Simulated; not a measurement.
Cs₃Bi:
```xyz
4
Lattice="0.0000 4.7541 4.7541 4.7541 0.0000 4.7541 4.7541 4.7541 0.0000" Properties=species:S:1:pos:R:3 pbc="T T T"
Cs     2.3771     2.3771     2.3771
Cs     7.1312     7.1312     7.1312
Cs     4.7541     4.7541     4.7541
Bi     0.0000     0.0000     0.0000
```

Relaxed with plane-wave PAW PBE. Indices refer to the conventional cell of Fm-3m, a = b = c = 9.5083 Å, α = β = γ = 90.00°.

Q: Simulate the powder diffraction pattern (neutron, λ = 1.5401 Å; lines above 1 %) up to 2θ = 90°.

A: Simulated powder pattern, neutron, λ = 1.5401 Å (kinematic, ideal powder, no thermal factors, coherent scattering alone; the 30 strongest lines at most, above 1 %, up to 2θ = 90°):

```
2θ (°)  d (Å)  I/Imax (%)          hkl
------  -----  ----------  -----------
16.13   5.490         2.8        (111)
18.64   4.754         1.6        (200)
26.48   3.362         100        (220)
31.16   2.867         2.3        (311)
37.80   2.377          26        (400)
41.34   2.181         1.4        (331)
42.47   2.126         1.3        (420)
46.75   1.941          71        (422)
49.77   1.830         1.3  (511)+(333)
54.53   1.681          27        (440)
57.26   1.607         1.6        (531)
61.62   1.503          45        (620)
68.26   1.372          13        (444)
70.67   1.331         1.2  (711)+(551)
74.61   1.271          70        (642)
76.94   1.238         1.6  (731)+(553)
80.77   1.189         8.0        (800)
86.82   1.121          45  (822)+(660)
89.07   1.098         1.1  (751)+(555)
```

The first step of the workflow began from a Materials Project structure, measured or hypothetical; the Crystallography Open Database copy checked does not list it. With Cs and Bi taken as one species the cell has the higher symmetry Im-3m, so it may be an ordered model of a mixed-site phase. Whether it is the stable phase at ambient conditions was not checked. The PBE relaxation kept the symmetry of its start; its stability against distortions is not shown here. Scalar-relativistic: spin–orbit coupling is off unless named, which matters more the heavier the elements.

Potentials: the later of the program's two PAW sets.
